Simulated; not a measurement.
Q: Each is relaxed and computed with an electronic-structure code at the PBE level (PAW). Which is the only one with a gap?
(A) SiC, rock salt
(B) SiSnGeC, R3m (C on 3a, Si on 3a, Ge on 3a, Sn on 3a)
(C) SiCO4, I-4 (Si on 2a, C on 2c, O on 8g)
(D) SiC2, P4_2/mmc (Si on 2e, C on 4i)

A: C, SiCO4, I-4 (Si on 2a, C on 2c, O on 8g). SiCO4: gap 6.89 eV (indirect); SiC2: metal; SiC: metal; SiSnGeC: metal. Typed or built starts, not in the databases checked: SiCO4, I-4 (Si on 2a, C on 2c, O on 8g); SiC2, P4_2/mmc (Si on 2e, C on 4i); SiSnGeC, R3m (C on 3a, Si on 3a, Ge on 3a, Sn on 3a). Not the usual ambient phase: SiC, rock salt. All cells were relaxed under the symmetry of their starts (and spin orders); stability against distortions was not tested throughout. Spin–orbit coupling is left out wherever it is not named.

Potentials: the earlier of the program's two PAW sets.
